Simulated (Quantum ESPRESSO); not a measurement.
Field gradients of CaH2SO from the PAW reconstruction of the field gradient on a scalar-relativistic PBE ground state (a modified build of Quantum ESPRESSO, JTH datasets), 30 Ha, k-mesh 7×7×5 through Γ:

```
CaH2OS
1.0
    3.95729     0.00000     0.00000
   -1.97864     3.42711     0.00000
    0.00000     0.00000     5.45536
Ca H S O
1 2 1 1
Direct
  0.00000   0.00000   0.06806
  0.66667   0.33333   0.52397
  0.33333   0.66667   0.40867
  0.66667   0.33333   0.76995
  0.33333   0.66667   0.22936
```
The cell was made here from a computed Materials Project entry: one of 2 O replaced by S, cell and atoms relaxed (PBE without dispersion, pw.x of Quantum ESPRESSO, symmetry kept). The parent is Ca(HO)2 in P-3m1; whether this form has been observed was not checked. The swapped cell is a model, not a known phase. Stability against distortions was not tested.

Vzz is the sum of three terms, each taken along its main axis: the smooth valence density, the ions (nucleus and frozen core) with the augmentation charges of all other spheres, and the all-electron minus smooth density in the atom's own sphere. The split hangs on the datasets.  Cores are frozen. Against all-electron runs on small test molecules, this scheme's |Vzz| missed by −3 to +1 % on H, −3 % on S, −2 to +6 % on O. Ca had no test against all-electron runs.

```csv
site,smooth valence density,ions and other spheres,own sphere,Vzz (a.u.)
Ca (atom 1),0.161,-0.156,…,…
H1 (atom 2),-0.666,0.900,…,…
H2 (atom 3),-1.344,1.766,…,…
S (atom 4),-0.029,0.147,…,…
O (atom 5),0.131,0.161,…,…
```

**Question.** Fill in the missing entries.

**Answer.** 
- Ca (atom 1), own sphere: 0.212
- Ca (atom 1), Vzz (a.u.): 0.217
- H1 (atom 2), own sphere: -0.001
- H1 (atom 2), Vzz (a.u.): 0.233
- H2 (atom 3), own sphere: -0.004
- H2 (atom 3), Vzz (a.u.): 0.418
- S (atom 4), own sphere: 1.798
- S (atom 4), Vzz (a.u.): 1.916
- O (atom 5), own sphere: 0.896
- O (atom 5), Vzz (a.u.): 1.188
